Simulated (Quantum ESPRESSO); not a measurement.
```
CELL_PARAMETERS angstrom
      3.96760     0.00000     0.00000
      0.00000     3.96760     0.00000
      0.00000     0.00000     4.08783
ATOMIC_POSITIONS crystal
  Ba 0.50000 0.50000 0.50000
  Ti 0.00000 0.00000 0.00000
  O  0.50000 0.00000 0.00000
  O  0.00000 0.50000 0.00000
  O  0.00000 0.00000 0.50000
```
The cell was made here from a computed Materials Project entry: strained by +2 % along the cube axis and by -1 % across it, atoms relaxed (PBE without dispersion, pw.x of a modified build of Quantum ESPRESSO, symmetry kept). The parent is BaTiO3 in Pm-3m. Stability against distortions was not tested. The run has no spin polarisation.

A lattice sum over point charges, one formal value an element (Ba +2, Ti +4, O -2), with no Sternheimer factor, costs far less than a self-consistent run. Taken along the main axis of each site's self-consistent tensor, it gives:

```csv
site,"V along that axis, point charges (a.u.)"
Ba (atom 1),0.000
Ti (atom 2),0.013
"O1 (atoms 3, 4)",0.208
O2 (atom 5),0.177
```

How do the values of a PBE PAW density (pw.x of Quantum ESPRESSO, JTH datasets) with the all-electron reconstruction of Petrilli and co-workers compare?


```json
[
 {"site": "Ba", "Vzz, PAW (a.u.)": "0.068", "PAW over point charges": "–"},
 {"site": "Ti", "Vzz, PAW (a.u.)": "0.288", "PAW over point charges": "22"},
 {"site": "O1", "Vzz, PAW (a.u.)": "0.211", "PAW over point charges": "1.0"},
 {"site": "O2", "Vzz, PAW (a.u.)": "0.352", "PAW over point charges": "2.0"}
]
```
  Cores are frozen. Against all-electron runs on small test molecules, this scheme's |Vzz| missed by −2 to +6 % on O. Ba, Ti had no test against all-electron runs. Spin–orbit coupling is left out, a limit on Ba.
